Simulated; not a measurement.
According to plane-wave PAW PBE, NiTe in the NiAs type structure (P6_3/mmc) relaxes to a = 4.030 Å, c = 5.290 Å. Against the elements it lies at -0.17 eV/atom, with no fitted shifts.

Electronic character: metallic (no gap). The magnetic state found is non-magnetic (starting moments vanished).

An equation-of-state fit gives a bulk modulus of 100 GPa.

The workflow started from an entry of the Crystallography Open Database (COD). Whether it is the stable phase at ambient conditions was not checked. The cell was relaxed with PBE under the symmetry of its start; whether a distortion lowers the energy is not shown. The workflow began spin-polarised and lost its moments. The references are the lowest solids computed at this level, not always the standard phases. Spin–orbit coupling is left out wherever it is not named.

Potentials: the later of the program's two PAW sets.
